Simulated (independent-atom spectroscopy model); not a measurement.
Model calculation of the angle-resolved photoelectron peak ratio of a uniform film on a substrate, with effective attenuation lengths from TPP-2M inelastic mean free paths (nominal band gaps) corrected for elastic scattering by the single-scattering albedo, Dirac-Hartree-Slater cross sections, magic-angle geometry in the dipole approximation. Angles are from the surface normal. Film IrO₂ (11 g/cm³) on Si (2.33 g/cm³), photon energy 1486.7 eV, peaks Ir 4d5/2 (film) and Si 2s (substrate).

Attenuation lengths: 1.36 nm for the film peak in the film, 1.49 nm for the substrate peak in the film and 2.75 nm in the substrate.

Q: The model is R = R∞·[1 − exp(−d/(L_f cos θ))]/exp(−d/(L_s cos θ)), with L_f and L_s the lengths of the film and substrate peaks in the film, and R∞ = 3.318 the ratio of the two bulk signals. How thick is the film?

```tsv
emission angle (°)	film/substrate ratio
0	53.3
10	55.8
20	64.5
30	84.0
40	130
45	178
50	266
```

A: d = 4.2 nm. At normal emission 1 − exp(−d/L_f) = 0.955 and exp(−d/L_s) = 0.0594, which gives R ≈ 53.3.
